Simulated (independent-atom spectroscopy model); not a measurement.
# X-ray reflectivity of InSb / Si

Simulated: specular X-ray reflectivity by Parratt recursion with Névot-Croce roughness and Henke factors; no beam divergence or background; θ is the grazing angle of incidence, not 2θ. Photon energy 10000 eV; layers from the top.

```
layer  density (g/cm³)  thickness (nm)  roughness of its top (nm)
 InSb              5.3            29.2                       0.37
   Si             2.33       substrate                       0.54
```

(θ (°), log₁₀ R): (0.080, -0.02), (0.110, -0.03), (0.140, -0.04), (0.170, -0.06), (0.200, -0.09), (0.230, -0.16), (0.260, -0.53), (0.290, -0.99), (0.320, -1.16), (0.350, -1.90), (0.380, -1.55), (0.410, -1.76), (0.440, -2.47), (0.470, -2.12), (0.500, -2.08), (0.530, -2.61), (0.560, -2.81), (0.590, -2.45), (0.620, -2.61), (0.650, -3.23), (0.680, -3.03), (0.710, -2.80), (0.740, -3.05), (0.770, -3.63), (0.800, -3.27), (0.830, -3.12), (0.860, -3.43), (0.890, -3.91), (0.920, -3.51), (0.950, -3.41), (0.980, -3.75), (1.010, -4.15), (1.040, -3.75), (1.070, -3.69), (1.100, -4.04), (1.130, -4.36), (1.160, -3.99), (1.190, -3.94), (1.220, -4.29), (1.250, -4.56)

The reflectivity stays below one half from 0.26° on. Away from its ends the grid shows 8 minima deeper than 0.02 in log₁₀ R, and log₁₀ R is -4.6 at 1.25°.
